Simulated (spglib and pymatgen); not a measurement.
A powder of TaSe2 is hexagonal.

Simulated powder pattern, Cu Kα1, λ = 1.54056 Å (kinematic, ideal powder, no thermal factors, no anomalous dispersion; the 18 strongest lines at most, above 1 %, up to 2θ = 90°):

```
2θ (°)  I/Imax (%)
------  ----------
13.19          100
29.65           14
30.40           25
32.57           71
35.93           15
40.21           84
40.29          6.4
45.22          8.7
50.81           22
52.61           33
54.48           18
54.68          9.8
63.25           11
68.23           18
68.28          8.4
76.17          6.8
79.31           20
86.71          9.7
```

Task: What lattice and cell parameters give these lines?

Result: Centring P, a = b = 3.4766 Å, c = 13.4184 Å, α = β = 90.00°, γ = 120.00°. Lines: 13.19° (0002), 29.65° (1 0 -1 0), 30.40° (1 0 -1 1), 32.57° (1 0 -1 2), 35.93° (1 0 -1 3), 40.21° (1 0 -1 4), 40.29° (0006), 45.22° (1 0 -1 5), 50.81° (1 0 -1 6), 52.61° (1 1 -2 0), 54.48° (1 1 -2 2), 54.68° (0008), 63.25° (2 0 -2 2), 68.23° (2 0 -2 4), 68.28° (1 1 -2 6), 76.17° (2 0 -2 6), 79.31° (1 1 -2 8), 86.71° (2 1 -3 2). The structure behind the pattern has space group P6₃/mmc (No. 194); the lines alone need not fix it.

The structure is the DFT-relaxed one (GGA, GGA+U or r2SCAN) of Materials Project entry mp-500. By spglib and pymatgen, symprec 0.01 Å.
